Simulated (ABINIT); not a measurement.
ABINIT input for Al, PBE with JTH PAW datasets:

```
pp_dirpath "./pseudo"
pseudos "Al.GGA_PBE-JTH.xml"

acell 3*1.0 angstrom
rprim
    2.812460083516     0.000000000000     0.000000000000
   -1.406230041758     2.435661879455     0.000000000000
    0.000000000000     0.000000000000     4.866850000000
ntypat 1
znucl 13
natom 2
typat 1 1
xred
    0.666667000000     0.333333000000     0.750000000000
    0.333333666667     0.666666333333     0.250000000000
tolsym 1e-5
chksymtnons 0
chkprim 0

ecut 20
pawecutdg 40
pawovlp 20
ngkpt 16 16 8
nshiftk 1
shiftk 0 0 0
nband 6
occopt 3
tsmear 0.003
tolvrs 1e-10
nstep 90

nucefg 2
quadmom 0.1466
nucfc 1
prtwf 0
prtden 0
prteig 0
prtebands 0
prtgsr 0
```

The geometry is a computed Materials Project entry, not a measured one. It is Al in P6₃/mmc; whether this form has been observed was not checked. Stability against distortions was not tested.

Each row changes or adds one setting. The quadmom values are sizes without sign and don't touch the SCF cycle. The limit is 90 steps.  The run is metallic or nearly gapless at this level (smeared occupations).

Task: Which of these changes costs the most SCF steps: diemac = 4; diemac = 40; iscf = 3; nline = 1; npulayit = 12; npulayit = 2; npulayit = 3; wfoptalg = 114; wfoptalg = 14?

Result: nline = 1, with 16 steps against 7.

| setting typed | SCF steps | k-points | converged |
|---|---|---|---|
| as in the input | 7 | 150 | yes |
| diemac = 4 | 7 | 150 | yes |
| diemac = 40 | 7 | 150 | yes |
| iscf = 3 | 11 | 150 | yes |
| nline = 1 | 16 | 150 | yes |
| npulayit = 12 | 7 | 150 | yes |
| npulayit = 2 | 8 | 150 | yes |
| npulayit = 3 | 7 | 150 | yes |
| wfoptalg = 114 | 7 | 150 | yes |
| wfoptalg = 14 | 7 | 150 | yes |
